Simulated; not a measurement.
Ti$_{2}$N (anti-anatase, I4_1/amd) at seven volumes, plane-wave PAW PBEsol, shape and atoms relaxed at each. One row is withheld.

| V (Å³/atom) | P (GPa) |
|---|---|
| 11.218 | 21.80 |
| 11.587 | 13.42 |
| 11.957 | 6.21 |
| 12.327 | 0.01 |
| 12.697 | -5.29 |
| 13.067 | -9.82 |
| 13.436 | ? |

### Question
Fit the shown pressures and predict the withheld one.

### Answer
P = (3/2)B₀(x^(7/2) − x^(5/2))[1 + (3/4)(B′ − 4)(x − 1)] with x = (V₀/V)^(2/3). Least squares on the six rows gives V₀ = 12.328 Å³/atom, B₀ = 190 GPa, B′ = 4.10. At V = 13.436, x = 0.9442 and P = -13.71 GPa. The run itself gave -13.70 GPa.

The first step of the workflow began from a Materials Project structure, measured or hypothetical; the Crystallography Open Database files this formula in space group No. 141, but the cells were not matched. Whether it is the stable phase at ambient conditions was not checked. The PBEsol relaxation kept the symmetry of its start; of distortions, only those at the zone centre were tested. No spin polarisation was allowed.

Potentials: the later of the program's two PAW sets.
